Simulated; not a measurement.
Input file:

```yaml
crystal:
  lattice:
    - [2.171467, 2.171355, 4.339848]
    - [-2.175226, -2.17877, 4.345402]
    - [6.524493, -4.357393, 2.172139]
  atoms:
    - { symbol: C, position: [0.9481100521, 0.7474071161, 0.6005259406] }
    - { symbol: C, position: [0.846771887, 0.2541077494, 0.8048885989] }
    - { symbol: C, position: [0.3504075415, 0.7479955755, 0.7977618234] }
    - { symbol: C, position: [0.7469622657, 0.7497960793, 0.0007493516] }
    - { symbol: C, position: [0.1476484747, 0.7524325808, 0.1991723074] }
    - { symbol: C, position: [0.0542286471, 0.2517612992, 0.3921683442] }
    - { symbol: C, position: [0.548728555, 0.7472320052, 0.4024028752] }
    - { symbol: C, position: [0.4441183291, 0.2505850201, 0.6005675312] }
    - { symbol: C, position: [0.2492264413, 0.2509484423, 0.0002028861] }
    - { symbol: C, position: [0.6484936778, 0.2475238809, 0.2006454433] }
    - { symbol: Ti, position: [0.098989599, 0.5000935965, 0.7989055536] }
    - { symbol: Ti, position: [0.3962411092, 0.9999665327, 0.2026117112] }
    - { symbol: Ti, position: [0.3005602144, 0.4962354629, 0.3966513432] }
    - { symbol: Ti, position: [0.4989248476, 0.4978691972, 0.0028426096] }
    - { symbol: Ti, position: [0.9019301751, 0.4972016061, 0.1974184296] }
    - { symbol: W, position: [0.1873834236, 0.0101551934, 0.5988195711] }
    - { symbol: W, position: [0.5945907519, 0.002181226, 0.8048123445] }
    - { symbol: W, position: [0.9936658712, 0.0045196226, 0.9998882232] }
    - { symbol: W, position: [0.8001893028, 0.0014754117, 0.4003973717] }
    - { symbol: W, position: [0.71181336, 0.4786642439, 0.5985253924] }
basis:
  ecutwfc: 420
kpoints:
  mp_grid: { grid: [7, 7, 5] }
hamiltonian:
  xc: pbe
scf:
  occupations: { method: gaussian, width: 0.1 }
  n_extra_bands: 10
output:
  forces: true
  stress: true
  eigenvalues: true
  populations: true
  dos:
    method: { smearing: { sigma: 0.1, scheme: gaussian } }
    projected: true
    de: 0.02
```

Launched with
```bash
dft run input.yaml --threads 4 --pin off --max-ram 9216MiB --backend cpu --events-out ev --progress --plain --runs-dir out
```

Computed with an electronic-structure code, DFT PBE, scalar-relativistic, plane waves, PAW.

Part of what the program printed, abridged:

```
scf.n_extra_bands = 10 over 85 filled bands (N_el = 170.0): the run solves 95 bands
Pseudopotentials: kind: paw
Pseudopotential: C, paw, valence charge 4, recommended cutoff 420 eV (normal)
Pseudopotential: Ti, paw, valence charge 12, recommended cutoff 420 eV (normal)
Pseudopotential: W, paw, valence charge 14, recommended cutoff 420 eV (normal)
Functional definition: PBE
Crystal: 20 atoms, lattice volume = 205.487 Å³
Basis set: ecut = 420 eV, 4021 PW (Γ), exchange–correlation on 72×72×120 points (8 copies of the dense FFT grid, shifted against one another)
Bands: 95, of which v1, the nominal top of the filled ones, is band 85 counted from 1 (84 counted from 0)
Symmetry: 1 space group operations
Space group: P1 (ITA 1), of the structure as read, at distance tolerance 5.9e-5 Å
k-points: 123 of 245 (time reversal used)
Initial density: superposition of atomic densities (neutral atoms: chi_scale 0, normalization atom), corrected by the library's trained network
Initial wavefunctions: pseudopotential atomic-orbital guess
Functional: x = pbe(κ = 0.804, μ = 0.21951497), c = pbe(β = 0.06672455)
SCF iter   1: F=—  HF=-66940.120688 eV  |F-HF|=—  |Δ(HF+E_count)|=         —  Δρ=7.11e-3  dr2=1.40e-1  ethr=1.77e-3  ⟨swp⟩=4.0  Hψ=44950  notcnv=0
SCF iter   2: F=—  HF=-66940.103601 eV  |F-HF|=—  |Δ(HF+E_count)|=   1.71e-2  Δρ=3.09e-3  dr2=1.99e-2  ethr=8.25e-5  ⟨swp⟩=2.0  Hψ=17728  notcnv=0  defer=374
SCF iter   3: F=—  HF=-66940.102119 eV  |F-HF|=—  |Δ(HF+E_count)|=   1.48e-3  Δρ=1.73e-3  dr2=5.10e-3  ethr=1.17e-5  ⟨swp⟩=2.0  Hψ=15198  notcnv=0  defer=374
SCF iter   4: F=—  HF=-66940.101920 eV  |F-HF|=—  |Δ(HF+E_count)|=   1.99e-4  Δρ=7.47e-4  dr2=1.31e-3  ethr=3.00e-6  ⟨swp⟩=2.0  Hψ=14784  notcnv=0  defer=374
SCF iter   5: F=—  HF=-66940.101769 eV  |F-HF|=—  |Δ(HF+E_count)|=   1.51e-4  Δρ=1.82e-4  dr2=1.50e-4  ethr=7.69e-7  ⟨swp⟩=2.0  Hψ=15308  notcnv=0  defer=374
SCF iter   6: F=—  HF=-66940.101758 eV  |F-HF|=—  |Δ(HF+E_count)|=   1.10e-5  Δρ=8.80e-5  dr2=2.09e-5  ethr=8.81e-8  ⟨swp⟩=2.0  Hψ=14305  notcnv=0  defer=374
SCF iter   7: F=—  HF=-66940.101738 eV  |F-HF|=—  |Δ(HF+E_count)|=   1.96e-5  Δρ=3.07e-5  dr2=3.51e-6  ethr=1.23e-8  ⟨swp⟩=2.0  Hψ=17028  notcnv=0  defer=64
SCF iter   8: F=—  HF=-66940.101738 eV  |F-HF|=—  |Δ(HF+E_count)|=   2.99e-7  Δρ=1.56e-5  dr2=9.41e-7  ethr=2.06e-9  ⟨swp⟩=2.0  Hψ=16775  notcnv=0  defer=64
SCF iter   9: F=—  HF=-66940.101738 eV  |F-HF|=—  |Δ(HF+E_count)|=   8.44e-8  Δρ=6.74e-6  dr2=1.12e-7  ethr=5.53e-10  ⟨swp⟩=2.0  Hψ=16207  notcnv=0  defer=64
SCF iter  10: F=-66940.101738 eV  HF=-66940.101738 eV  |F-HF|=7.51e-9  |Δ(HF+E_count)|=   5.41e-9  Δρ=2.03e-6  dr2=1.25e-8  ethr=5.88e-11  ⟨swp⟩=9.9  Hψ=38524  notcnv=0
SCF 1 converged in 10 iterations: F = -66940.101738 eV  dr2 = 1.25e-8
SCF converged after 10 iterations
Free energy (F): -66940.101738 eV
Harris-Foulkes:  -66940.101738 eV  (|F-HF|=7.51e-9)
Internal energy: -66940.067726 eV  (E = F + TS)
E sigma→0 (E₀):  -66940.084732 eV
Entropy (-TS):   -0.034011 eV (-1.701 meV/atom)
Fermi energy:    18.668114 eV
--- Per-component energies (eV) ---
  E_band       = -864.542566
  E_kinetic    = 4520.684227
  E_local      = -7188.453418  (includes V_loc(G=0)·N_el)
  E_nonlocal   = 290.552151
  E_hartree    = 2733.411783
  E_xc         = -2318.416860
  E_vxc        = -2420.880718  (∫ρ·V_xc dr)
  E_paw        = -49033.148840  (= ΣΔE_a)
  E_vpaw       = -1533.268079  (= ΣTr[D̂ρ^β])
  E_aug_tail   = 0.000488  (compensation charges beyond the density's cutoff)
  E_ewald      = -15944.697257
  E_smearing   = -0.034011  (= −TS)
--- Forces (eV/Å), atoms counted from 1 ---
  atom   1  C      0.00403584     0.01961786     0.00656099
  atom   2  C     -0.00489148     0.00320427    -0.01717426
  atom   3  C     -0.03426739    -0.01389879    -0.00097769
  atom   4  C      0.00287281     0.02231872     0.00734852
  atom   5  C      0.02838279    -0.00333534     0.01631111
  atom   6  C      0.03351327    -0.02705480     0.00559142
  atom   7  C      0.00385196    -0.00107716     0.00852539
  atom   8  C     -0.00472249     0.02385614    -0.02089292
  atom   9  C      0.01644788    -0.01523681    -0.02467848
  atom  10  C      0.00122166    -0.01605364    -0.01818352
  atom  11  Ti     0.02520914    -0.02745349     0.02572150
  atom  12  Ti    -0.05122675     0.00329455    -0.01753353
  atom  13  Ti    -0.01328322    -0.01438849     0.02877783
  atom  14  Ti    -0.01090453     0.00831303    -0.01236365
  atom  15  Ti    -0.01812902     0.00251648     0.00199694
  atom  16  W      0.02061586     0.07391755    -0.02517269
  atom  17  W      0.00053785     0.03042312     0.03823599
  atom  18  W      0.00102438     0.01311217    -0.01365495
  atom  19  W      0.03437316    -0.01223138     0.00606514
  atom  20  W     -0.03465468    -0.06980971     0.00546596
--- Stress (GPa, compression-positive) ---
       -0.088481       0.038519       0.016944
        0.038519       0.050988       0.098482
        0.016944       0.098482      -0.160817
  P = ⅓ Tr σ = -0.0661 GPa (-0.661 kbar)
--- Band table (eV; the first three rows and the last of 123) ---
  k-point 0: bands = ["-56.4184", "-56.3594", "-56.3445", "-56.3285", "-56.2990", "-38.7349", "-38.6882", "-38.6473", "-38.5558", "-38.5056", "-20.9923", "-20.8316", "-20.7740", "-20.7560", "-20.7366", "-20.7083", "-20.6930", "-20.6181", "-20.5857", "-20.5676", "-20.5263", "-20.5002", "-20.4911", "-20.4812", "-20.4589", "-15.1211", "-15.1053", "-15.0736", "-15.0655", "-15.0597", "-15.0073", "-14.9946", "-14.9628", "-14.9328", "-14.9130", "-14.8458", "-14.8158", "-14.8132", "-14.7376", "-14.6654", "4.0918", "6.3045", "6.5587", "6.6451", "7.0886", "7.2717", "7.3369", "7.9768", "8.1280", "8.4117", "10.3530", "10.7641", "11.6864", "12.4671", "12.7109", "12.8204", "13.0465", "13.1085", "13.1758", ...
  k-point 1: bands = ["-56.4184", "-56.3593", "-56.3445", "-56.3287", "-56.2989", "-38.7346", "-38.6887", "-38.6470", "-38.5558", "-38.5056", "-20.9925", "-20.8331", "-20.7841", "-20.7647", "-20.7267", "-20.7096", "-20.6777", "-20.6099", "-20.5887", "-20.5634", "-20.5301", "-20.5022", "-20.4954", "-20.4841", "-20.4585", "-15.1220", "-15.1041", "-15.0770", "-15.0747", "-15.0566", "-14.9980", "-14.9942", "-14.9628", "-14.9245", "-14.9140", "-14.8458", "-14.8218", "-14.8152", "-14.7374", "-14.6654", "4.1844", "5.8319", "6.4001", "6.9648", "7.2603", "7.3126", "7.4747", "7.8864", "8.2598", "8.3538", "10.4304", "10.6092", "11.9924", "12.0265", "12.2951", "12.7304", "13.0074", "13.0929", "13.1625", ...
  k-point 2: bands = ["-56.4184", "-56.3592", "-56.3446", "-56.3289", "-56.2987", "-38.7342", "-38.6895", "-38.6466", "-38.5558", "-38.5056", "-20.9930", "-20.8357", "-20.7993", "-20.7651", "-20.7236", "-20.7065", "-20.6644", "-20.6004", "-20.5715", "-20.5597", "-20.5333", "-20.5259", "-20.5023", "-20.4822", "-20.4577", "-15.1235", "-15.1017", "-15.0870", "-15.0812", "-15.0520", "-14.9940", "-14.9864", "-14.9628", "-14.9159", "-14.9065", "-14.8491", "-14.8358", "-14.8150", "-14.7371", "-14.6655", "4.4023", "5.3141", "6.2971", "7.0105", "7.2895", "7.5736", "7.7334", "7.9267", "8.1708", "8.4099", "10.3646", "10.7106", "11.6811", "11.7994", "12.2197", "12.5686", "13.0184", "13.0918", "13.1573", ...
  k-point 122: bands = ["-56.4171", "-56.3564", "-56.3449", "-56.3317", "-56.2996", "-38.7330", "-38.6874", "-38.6471", "-38.5568", "-38.5078", "-20.9334", "-20.8492", "-20.7973", "-20.7336", "-20.7207", "-20.6876", "-20.6351", "-20.6250", "-20.5792", "-20.5601", "-20.5571", "-20.5440", "-20.5065", "-20.5023", "-20.4864", "-15.1176", "-15.1024", "-15.0881", "-15.0735", "-15.0419", "-15.0092", "-15.0013", "-14.9266", "-14.9128", "-14.8710", "-14.8593", "-14.8342", "-14.8176", "-14.7750", "-14.7071", "5.5219", "5.8896", "6.2248", "6.7955", "6.8943", "7.0959", "7.3678", "7.5228", "7.6430", "7.7961", "11.5388", "11.7206", "11.9120", "12.1946", "12.4298", "12.8039", "12.9416", "13.0284", "13.1332 ...
--- Löwdin populations: 20 sites ---
  site symbol q [e]
     0      C      4.8108
     1      C      4.7744
     2      C      4.8201
     3      C      4.8102
     4      C      4.8074
     5      C      4.7772
     6      C      4.8258
     7      C      4.7934
     8      C      4.8036
     9      C      4.7963
    10     Ti     11.2000
    11     Ti     11.2026
    12     Ti     11.1880
    13     Ti     11.1802
    14     Ti     11.1887
    15      W     13.1073
    16      W     13.1035
    17      W     13.0600
    18      W     13.0946
    19      W     13.0774
  spilling = 0.003403 (of n_electrons = 170.000000)
```

The run converged.

The run took 94 s on 4 threads of Intel(R) Xeon(R) Platinum 8259CL CPU @ 2.50GHz (Skylake/Cascade Lake), with other jobs on the host, peak memory 2 GiB.

Spin-orbit coupling is left out, which matters for the bands of heavy elements.